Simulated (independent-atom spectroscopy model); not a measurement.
## X-ray reflectivity of ZnO / GaAs

Calculated: specular X-ray reflectivity by Parratt recursion with Névot-Croce roughness and Henke factors; no beam divergence or background; θ is the grazing angle of incidence, not 2θ. Photon energy 8047.8 eV; layers from the top.

```csv
layer,density (g/cm³),thickness (nm),roughness of its top (nm)
ZnO,5.61,12.2,0.88
GaAs,5.32,substrate,0.73
```

| θ (°) | log₁₀ R |
| --- | --- |
| 0.1 | -0.01 |
| 0.15 | -0.01 |
| 0.2 | -0.01 |
| 0.25 | -0.02 |
| 0.3 | -0.06 |
| 0.35 | -0.60 |
| 0.4 | -1.14 |
| 0.45 | -1.65 |
| 0.5 | -1.96 |
| 0.55 | -2.11 |
| 0.6 | -2.24 |
| 0.65 | -2.44 |
| 0.7 | -2.71 |
| 0.75 | -2.99 |
| 0.8 | -3.20 |
| 0.85 | -3.30 |
| 0.9 | -3.37 |
| 0.95 | -3.49 |
| 1 | -3.67 |
| 1.05 | -3.92 |
| 1.1 | -4.17 |
| 1.15 | -4.34 |
| 1.2 | -4.41 |
| 1.25 | -4.46 |
| 1.3 | -4.58 |
| 1.35 | -4.77 |
| 1.4 | -5.03 |
| 1.45 | -5.31 |
| 1.5 | -5.48 |
| 1.55 | -5.53 |
| 1.6 | -5.57 |
| 1.65 | -5.67 |
| 1.7 | -5.87 |
| 1.75 | -6.16 |
| 1.8 | -6.50 |
| 1.85 | -6.72 |
| 1.9 | -6.74 |
| 1.95 | -6.74 |
| 2 | -6.84 |
| 2.05 | -7.04 |

The reflectivity stays below one half from 0.35° on. Away from its ends the grid shows no minima deeper than 0.02 in log₁₀ R, and log₁₀ R is -7.0 at 2.05°.
